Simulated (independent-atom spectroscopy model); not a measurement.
## Neutron scattering length density of Ni

Material: Ni, density 8.9 g/cm³ (nominal value). Calculated from tabulated bound coherent scattering lengths (real part) and cross sections, with absorption scaled as 1/v; nuclear scattering only.

Wavelength 10 Å.

```
Scattering length density                                : 9.41 × 10⁻⁶ Å⁻²
Critical q                                               : 0.0217 Å⁻¹
Absorption coefficient                                   : 2.28 cm⁻¹
Incoherent coefficient                                   : 0.475 cm⁻¹
N × coherent cross section (no crystal structure)        : 1.21 cm⁻¹
1/e length, absorption and incoherent                    : 3.63 mm
X-ray scattering length density at Cu Kα (rₑNΣf₁, Henke) : 64.3 × 10⁻⁶ Å⁻²
```
